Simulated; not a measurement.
K$_{2}$O:
```
CELL_PARAMETERS angstrom
      0.00000     3.19777     3.19777
      3.19777     0.00000     3.19777
      3.19777     3.19777     0.00000
ATOMIC_POSITIONS crystal
  K  0.25000 0.25000 0.25000
  K  0.75000 0.75000 0.75000
  O  0.00000 0.00000 0.00000
```

Relaxed with HSE06. Special points in fractions of this cell's reciprocal vectors: Γ (0.000, 0.000, 0.000); X (0.500, 0.000, 0.500); U (0.625, 0.250, 0.625); K (0.375, 0.375, 0.750); L (0.500, 0.500, 0.500); W (0.500, 0.250, 0.750).

Q: List the band energies nearest the valence-band maximum at these points for HSE06 (plane waves, PAW).

A: In eV from the valence-band maximum; about four levels below and three above (degenerate sets whole), none deeper than 8.9 eV; points with the same levels are listed once.

```tsv
k	below	above
Γ	-0.49 -0.49 -0.49	3.09 7.07 7.07
X	-0.75 0.00 0.00	4.59 7.84 7.91
U	-0.53 -0.14 -0.06	4.75 7.81 8.10
L	-0.47 -0.21 -0.21	5.40 7.69 8.12 8.12
W	-0.35 -0.35 -0.01	4.76 7.81 7.81
```

Space group Fm-3m (anti-fluorite). Symmetry was held in the HSE06 relaxation. The hybrid was solved on a coarse mesh, the path and, where they were found, the r²SCAN edge points; its band edges are the extreme levels among these.

Potentials: the later of the program's two PAW sets.
